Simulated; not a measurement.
Data:

YCo2:
```
CELL_PARAMETERS angstrom
      0.00000     3.52634     3.52634
      3.52634     0.00000     3.52634
      3.52634     3.52634     0.00000
ATOMIC_POSITIONS crystal
  Y  0.00000 0.00000 0.00000
  Y  0.25000 0.25000 0.25000
  Co 0.62500 0.62500 0.12500
  Co 0.62500 0.12500 0.62500
  Co 0.62500 0.62500 0.62500
  Co 0.12500 0.62500 0.62500
```
The run is spin-polarised; directions of the spins, atom by atom: ↓ ↓ ↑ ↑ ↑ ↑.

This is the PBEsol-relaxed structure.

All from PBEsol (plane waves, PAW), unless another level is named. Estimate the formation energy from the elements (no fitted shifts).

-0.19 eV/atom.

Next, the density of states at the Fermi level?

1.1 states/eV per atom (mean over ±0.08 eV).

Space group Fd-3m (cubic Laves (MgCu2 type)). The workflow started from a Materials Project entry (that database holds measured and hypothetical structures alike); the Crystallography Open Database files this formula in space group No. 227, but the cells were not matched. Whether it is the stable phase at ambient conditions was not checked. The PBEsol relaxation kept the symmetry of its start, as lowered by the spin order; whether a distortion lowers the energy is not shown. The final state is ferrimagnetic, chosen from 4 collinear starts compared on coarse meshes (ties went to the first, and starts can fall back to one state), not a proven ground state. Real YCo2 is a paramagnet close to ferromagnetism, without ordered moments; PBEsol orders it, and the density of states at the Fermi level given here belongs to that ordered state. The references are the lowest solids computed at this level, not always the standard phases. Scalar-relativistic: spin–orbit coupling is off unless named, which matters more the heavier the elements.

Potentials: the later of the program's two PAW sets.
